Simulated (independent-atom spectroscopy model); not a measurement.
X-ray reflectivity of Sc / MgO

Calculated: specular X-ray reflectivity by Parratt recursion with Névot-Croce roughness and Henke factors; no beam divergence or background; θ is the grazing angle of incidence, not 2θ. Photon energy 10000 eV; layers from the top.

```tsv
layer	density (g/cm³)	thickness (nm)	roughness of its top (nm)
Sc	2.77	35.5	0.88
MgO	3.58	substrate	0.17
```

(θ (°), log₁₀ R): (0.070, -0.02), (0.090, -0.02), (0.110, -0.03), (0.130, -0.04), (0.150, -0.06), (0.170, -0.09), (0.190, -0.22), (0.210, -0.47), (0.230, -1.14), (0.250, -1.56), (0.270, -1.27), (0.290, -1.64), (0.310, -2.44), (0.330, -2.07), (0.350, -1.93), (0.370, -2.20), (0.390, -2.88), (0.410, -2.74), (0.430, -2.44), (0.450, -2.54), (0.470, -3.02), (0.490, -3.50), (0.510, -3.01), (0.530, -2.87), (0.550, -3.09), (0.570, -3.74), (0.590, -3.80), (0.610, -3.32), (0.630, -3.27), (0.650, -3.59), (0.670, -4.43), (0.690, -4.05), (0.710, -3.64), (0.730, -3.65), (0.750, -4.06), (0.770, -5.18), (0.790, -4.30), (0.810, -3.94), (0.830, -4.00), (0.850, -4.50), (0.870, -6.04), (0.890, -4.54), (0.910, -4.23), (0.930, -4.34), (0.950, -4.91), (0.970, -6.32), (0.990, -4.77), (1.010, -4.51), (1.030, -4.64), (1.050, -5.26)

The reflectivity stays below one half from 0.21° on. Away from its ends the grid shows 9 minima deeper than 0.02 in log₁₀ R, and log₁₀ R is -5.3 at 1.05°.
